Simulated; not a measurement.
Q: Free-standing sheets of Ta2O5, P2/m layer and CaI2, 1T layer are relaxed with r²SCAN+D4 in a plane-wave PAW code, and their levels computed with HSE06. Aligned at the vacuum level, what band offsets and what type of junction result?

A: Ta2O5: VBM -8.33, CBM -4.14 eV; CaI2: VBM -7.40, CBM -2.39 eV. Valence offset 0.92 eV (CaI2 higher), conduction offset 1.75 eV (Ta2O5 lower): type II (staggered).

Natural alignment of Kohn–Sham levels: no interface dipole, strain or quasiparticle shift.

All cells were relaxed under the symmetry of their starts (and spin orders); stability against distortions was not tested throughout. Rows with no word on spin ran without spin polarisation. Scalar-relativistic: spin–orbit coupling is off unless named, which matters more the heavier the elements.

Potentials: the later of the program's two PAW sets.

Edges and masses are those of Kohn–Sham bands, whose gap is no quasiparticle gap.
